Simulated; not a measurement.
Relaxed GeTe (alpha-GeTe type, space group R3m):

```xyz
4
Lattice="4.2271 2.4405 7.2801 -2.1136 1.2203 3.6400 0.0000 -2.4405 3.6400" Properties=species:S:1:pos:R:3 pbc="T T T"
Ge     0.0000     0.0000     2.5580
Ge     2.1136     1.2203     6.1980
Te     0.0000     0.0000     8.3621
Te     2.1136     1.2203    12.0021
```

In each cell atom 3 (Te, nearest neighbour Ge at 2.852 Å; its periodic images, 4.2 Å or more away, move with it) moves by s·(0.577, 0.577, 0.577) (along Cartesian [111]), the rest being held.

Computed with PBE (plane waves to 420 eV, PAW, scalar-relativistic). k mesh 4×8×8 (Γ-centred), Fermi-Dirac smearing 0.05 eV. E stands for the smeared free energy. GeTe was relaxed with its symmetry unable to fall. Spin-orbit coupling is left out, though Te is heavy. The PAW data are the program's earlier set. ΔE is measured from the undisplaced structure.

```json
[
 {"s (Å)": "-0.570", "ΔE (meV/cell)": "507"},
 {"s (Å)": "-0.456", "ΔE (meV/cell)": "337"},
 {"s (Å)": "-0.342", "ΔE (meV/cell)": "200"},
 {"s (Å)": "-0.228", "ΔE (meV/cell)": "95"},
 {"s (Å)": "-0.114", "ΔE (meV/cell)": "26"},
 {"s (Å)": "0.000", "ΔE (meV/cell)": "0"},
 {"s (Å)": "0.114", "ΔE (meV/cell)": "27"},
 {"s (Å)": "0.228", "ΔE (meV/cell)": "119"},
 {"s (Å)": "0.342", "ΔE (meV/cell)": "285"},
 {"s (Å)": "0.456", "ΔE (meV/cell)": "538"},
 {"s (Å)": "0.570", "ΔE (meV/cell)": "withheld"}
]
```

**Question.** Fit a polynomial form (powers 2, 3, 4) to the given rows and predict ΔE at s = 0.570.

**Answer.** Least squares on the 10 given rows: ΔE = (2019)·s² + (1054)·s³ + (431.6)·s⁴, in meV/cell with s in Å; root-mean-square residual 0.9 meV/cell. At 0.570 the fit gives 897 meV/cell; the calculation gives 887 meV/cell, so the extrapolation is off by 10 (+1.1 %). The quadratic term alone would give 656 meV/cell.

(A displaced cell: forces are minus the slopes of the energy, force constants its curvatures, and phonons follow from these.)
